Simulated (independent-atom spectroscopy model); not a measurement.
# Zn₃P₂S₈: electron backscattering and penetration

Material: Zn₃P₂S₈, density 2.972 g/cm³ (from a DFT-relaxed cell). Simulated by single-scattering Monte Carlo in a thick homogeneous target (6000 tracks per energy, so values carry statistical noise): Dirac partial-wave elastic cross sections of free atoms and continuous slowing down by the Joy-Luo formula, without straggling or secondary electrons. Tracks are followed down to 3 % of the beam energy or 100 eV, whichever is larger.

Beam tilt 45° from the normal.

| beam (keV) | backscatter coefficient | mean exit energy / beam energy | depth holding 99 % of tracks (nm) | median deposition depth (nm) | radius holding 90 % of exits (nm) |
| --- | --- | --- | --- | --- | --- |
| 5 | 0.34 | 0.70 | 270 | 79 | 180 |
| 15 | 0.35 | 0.71 | 1700 | 510 | 1100 |
| 50 | 0.34 | 0.70 | 13000 | 4000 | 8900 |

Run: 1.9 s of CPU time on 1 thread of Intel(R) Xeon(R) Processor @ 2.60GHz (shared host), peak memory 0.87 GiB.
